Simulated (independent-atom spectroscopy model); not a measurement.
# X-ray reflectivity of Ta / SnO₂ / La₂O₃ / Al₂O₃ / Si

Simulated: specular X-ray reflectivity by Parratt recursion with Névot-Croce roughness and Henke factors; no beam divergence or background; θ is the grazing angle of incidence, not 2θ. Photon energy 8047.8 eV; layers from the top.

```
layer  density (g/cm³)  thickness (nm)  roughness of its top (nm)
   Ta            15.97            10.6                        0.7
 SnO₂             5.94            1.73                       0.33
La₂O₃             5.75            5.31                       0.58
Al₂O₃             3.58            8.73                        0.4
   Si             2.33       substrate                       0.33
```

```csv
θ (°),log₁₀ R
0.09,-0.01
0.13,-0.02
0.17,-0.03
0.21,-0.03
0.25,-0.04
0.29,-0.05
0.33,-0.07
0.37,-0.09
0.41,-0.12
0.45,-0.17
0.49,-0.28
0.53,-0.47
0.57,-0.76
0.61,-1.30
0.65,-2.17
0.69,-1.77
0.73,-1.56
0.77,-1.56
0.81,-1.65
0.85,-1.86
0.89,-2.29
0.93,-3.05
0.97,-3.17
1.01,-2.93
1.05,-2.86
1.09,-2.68
1.13,-2.55
1.17,-2.58
1.21,-2.76
1.25,-3.08
1.29,-3.51
1.33,-4.32
1.37,-4.50
1.41,-3.58
1.45,-3.30
1.49,-3.29
1.53,-3.44
1.57,-3.62
1.61,-3.73
1.65,-3.89
1.69,-4.27
1.73,-4.87
1.77,-4.80
1.81,-4.48
1.85,-4.24
1.89,-4.04
1.93,-3.94
1.97,-3.98
2.01,-4.18
2.05,-4.53
```

The reflectivity stays below one half from 0.53° on. Away from its ends the grid shows 4 minima deeper than 0.02 in log₁₀ R, and log₁₀ R is -4.5 at 2.05°.
